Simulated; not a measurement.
ZnS:
```
ZnS
1.0
    0.00000     2.48321     2.48321
    2.48321     0.00000     2.48321
    2.48321     2.48321     0.00000
Zn S
1 1
Direct
  0.00000   0.00000   0.00000
  0.50000   0.50000   0.50000
```

Relaxed with LDA.

Task: List the phonon frequencies at the special points (DFPT on a 4×4×4 q-mesh, Fourier-interpolated; plane-wave PAW LDA).

Result: In cm⁻¹; no LO–TO term at Γ, as the run had none.

| q | frequencies |
|---|---|
| Γ | 0 0 0 121 121 121 |
| X | 67 67 104 208 208 287 |
| U | 96 97 128 166 261 274 |
| K | 96 97 128 166 261 274 |
| L | 83i 83i 118 118 207 306 |
| W | 94 94 137 217 258 258 |

Space group Fm-3m (rock salt). This is a known high-pressure phase of the composition, computed here at zero pressure and temperature. Symmetry was held in the LDA relaxation. At this level the phase is dynamically unstable (imaginary phonons). As this level gives no gap, phonon frequencies hold no LO–TO term and depend on the k-mesh and smearing (Fermi–Dirac, 0.1 eV here).

Potentials: the later of the program's two PAW sets.
